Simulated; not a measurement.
Relaxed CoPtO$_{2}$ (delafossite type, space group R-3m):

```xyz
4
Lattice="1.4268 0.8238 5.9680 -1.4268 0.8238 5.9680 0.0000 -1.6476 5.9680" Properties=species:S:1:pos:R:3 pbc="T T T"
Pt     0.0000     0.0000     0.0000
Co     0.0000     0.0000     8.9521
O      0.0000     0.0000     2.0115
O      0.0000     0.0000    15.8926
```

In each cell atom 2 (Co, nearest neighbour O at 1.913 Å; its periodic images, 2.9 Å or more away, move with it) moves by s·(0.577, 0.577, 0.577) (along Cartesian [111]), the rest being held.

Computed with PBE (plane waves to 420 eV, PAW, scalar-relativistic). k mesh 13×13×13 (Γ-centred), Fermi-Dirac smearing 0.05 eV. Energies are smeared free energies. With partly filled bands, energies and forces of such displacements shift with the k mesh and the smearing. On this mesh the relaxed cell isn't quite at rest: it carries a pressure of -0.2 GPa (compression positive) at the zero of the scan. CoPtO2 is run without spin polarisation and with no Hubbard U. CoPtO2 was placed on the delafossite prototype; in this space group it isn't among the measured cells at hand, so whether it has been observed is unchecked. CoPtO2 was relaxed with its symmetry unable to fall. Spin-orbit coupling is left out, though Pt is heavy. ΔE is measured from the undisplaced structure. The last digit holds for this mesh only.

| s (Å) | ΔE (meV/cell) |
|---|---|
| -0.380 | 1801.5 |
| -0.304 | withheld |
| -0.228 | 675.0 |
| -0.152 | 300.5 |
| -0.076 | 75.1 |
| 0.000 | 0.0 |
| 0.076 | 75.1 |
| 0.152 | 300.5 |
| 0.228 | 675.0 |
| 0.304 | withheld |
| 0.380 | 1801.5 |

Question: Fit an even polynomial form (powers 2, 4, 6) to the given rows and predict ΔE at s = -0.304.

Answer: Least squares on the 9 given rows: ΔE = (12980)·s² + (2114)·s⁴ + (-38800)·s⁶, in meV/cell with s in Å; root-mean-square residual 0.05 meV/cell. At -0.304 the fit gives 1187.0 meV/cell; the calculation gives 1188.4 meV/cell, so the interpolation is off by -1.4 (-0.1 %). The quadratic term alone would give 1199.6 meV/cell.

(For displaced atoms, the force is minus the slope of the energy, and its curvature is a force constant, which sets phonon frequencies.)
